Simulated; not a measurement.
Sr₂SO as one 4-atom ordering (R-3m) on the rocksalt lattice, relaxed with r2SCAN, was run under altered settings. All numbers are computed, without spin polarisation but where a row says otherwise.

```
O S Sr
1.0
     1.97121    1.13808    6.52316
    -1.97121    1.13808    6.52316
     0.00000   -2.27616    6.52316
O S Sr
1 1 2
Direct
  0.00000 0.00000 0.00000
  0.50000 0.50000 0.50000
  0.26082 0.26082 0.26082
  0.73918 0.73918 0.73918
```

The base run's other keys:
```yaml
kpoints:
  mp_grid: { grid: [6, 6, 6] }
hamiltonian:
  xc: r2scan
scf:
  occupations: { method: fixed }
  n_extra_bands: 5
```

It takes 7 iterations with 2225 plane waves at 500 eV and 32 k points, and leaves a mean stress of 0.00 GPa. The gap over this mesh is 2.842 eV. It ran on 4 threads of Arm Neoverse N1 (shared host).

Outcomes, with energy and stress as changes against the base:
```tsv
setting	outcome	ΔF (meV/atom)	Δ mean stress (GPa)	gap on the mesh (eV)	iterations	wall time
scf.occupations: fermi_dirac 0.05	converged	0.0	0.00	2.842	7	5.2 s
scf.occupations: gaussian 0.05	converged	0.0	0.00	2.842	7	5.2 s
hamiltonian.xc: lda (cutoff then 420 eV)	converged	–	-4.24	2.214	7	1.9 s
basis.xc_grid: 3	converged	0.0	0.00	2.842	7	4.7 s
scf.mixing.beta: 1.0	converged	0.0	0.00	2.842	6	4.9 s
scf.occupations: tetrahedron	converged, warned	0.0	–	2.842	7	5.1 s
scf.occupations: methfessel_paxton 0.05	converged	0.0	0.00	2.842	7	5.1 s
scf.n_extra_bands: 1	converged	0.0	0.00	2.842	7	4.5 s
basis.ecutrho_ratio: 8	converged	0.0	0.00	2.842	7	6.4 s
kpoints.mp_grid.grid: [3, 3, 3]	converged	+10.2	+0.15	3.216	7	2.4 s
scf.mixing.preconditioner: none	converged	0.0	0.00	2.842	7	5.2 s
scf.occupations: gaussian 0.001	converged	0.0	0.00	2.842	7	5.3 s
scf.max_iter: 5	not converged	–	–	–	5	4.5 s
```
A dash marks a value that wasn't obtained or can't be compared. Stress is positive in compression. The base took 6.8 s.

- hamiltonian.xc: lda. The cutoff follows the functional, from 500 to 420 eV. The mean stress moves by -4.24 GPa and the gap on the mesh by -0.628 eV (to 2.214). It's another functional on the same cell, so totals aren't comparable.
- Warned: band table not solved further, tetrahedron derivatives may miss energy slope.
- kpoints.mp_grid.grid: [3, 3, 3]. The free energy moves by +10.2 meV an atom, the mean stress by +0.15 GPa and the gap on the mesh by +0.375 eV (to 3.216). The gap changes mostly because other points are sampled; a mesh that misses a band edge overestimates it. The mesh is too coarse.
- scf.max_iter: 5. The calculation stopped without meeting its thresholds. It stopped after 5 iterations; the base needs 7. Nothing that it printed is a property of the solid. Error: did not converge after 5 iterations: dr2 = 5.29e-6 (threshold 1.00e-7), under the density mixer `msr1`, which `scf.mixing.algorithm: auto` chose by the deck's other keys (type `scf.mixing.algorithm: msr1` to keep it) […]

Within 1 meV an atom, 0.1 GPa and 0.005 eV of the base stay: scf.occupations: fermi_dirac 0.05; scf.occupations: gaussian 0.05; basis.xc_grid: 3; scf.mixing.beta: 1.0; scf.occupations: tetrahedron; scf.occupations: methfessel_paxton 0.05; scf.n_extra_bands: 1; basis.ecutrho_ratio: 8; scf.mixing.preconditioner: none; scf.occupations: gaussian 0.001.
